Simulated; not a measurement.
Computed properties of AlB$_{2}$

AlB$_{2}$:
```xyz
3
Lattice="3.0092 0.0000 0.0000 -1.5046 2.6060 0.0000 0.0000 0.0000 3.2802" Properties=species:S:1:pos:R:3 pbc="T T T"
Al     0.0000     0.0000     0.0000
B      1.5046     0.8687     1.6401
B      0.0000     1.7373     1.6401
```

Space group P6/mmm (No. 191); conventional cell a = 3.0092 Å, b = 3.0092 Å, c = 3.2802 Å, α = 90.00°, β = 90.00°, γ = 120.00°.

Method: PBE in a plane-wave PAW code. The cell and atoms are relaxed at this level. Other levels are named where they apply.

Cell and energy:

```yaml
volume_per_atom: 8.57 Å³
density: 3.14 g/cm³
Formation energy from the elements (no fitted shifts): -0.042 eV/atom
```

Electronic structure:

```yaml
electronic_character: metallic (no gap)
Density of states at the Fermi level: 0.12 states/eV per atom (mean over ±0.08 eV)
```

Mechanics:

```yaml
Bulk modulus (Birch–Murnaghan fit): 177 GPa
Pressure derivative B′: 4.5
Elastic constants (relaxed ions, GPa): C11 = 557, C12 = 95.2, C13 = 7.3, C33 = 380, C44 = 40.7
mechanical_stability: stable (all eigenvalues of C positive)
hill_bulk_and_shear_moduli: 185 and 118 GPa
Young's modulus: 291 GPa
Poisson's ratio: 0.24
debye_temperature_from_the_elastic_constants: 987 K
```

Phonons:

```yaml
highest_zone_centre_frequency: 958 cm^-1
zone_centre_stability: no imaginary mode at Γ
dynamical_stability_on_the_path: stable (no imaginary branch)
zero_point_energy: 91.7 meV/atom
Vibrational entropy at 300 K: 12.6 J/(K·mol of atoms)
```

Charges:

```yaml
bader_charges: Al +2.22, B -1.11 e
```

The cell was relaxed with PBE under the symmetry of its start. As this level gives no gap, shear constants depend on the k-mesh and smearing (Fermi–Dirac, 0.1 eV here). As this level gives no gap, phonon frequencies hold no LO–TO term and depend on the k-mesh and smearing (Fermi–Dirac, 0.1 eV here). On the denser mesh and wider smearing of the elastic run this cell carries a stress of 1.0 GPa. The references are the lowest solids computed at this level, not always the standard phases.

Potentials: the later of the program's two PAW sets.
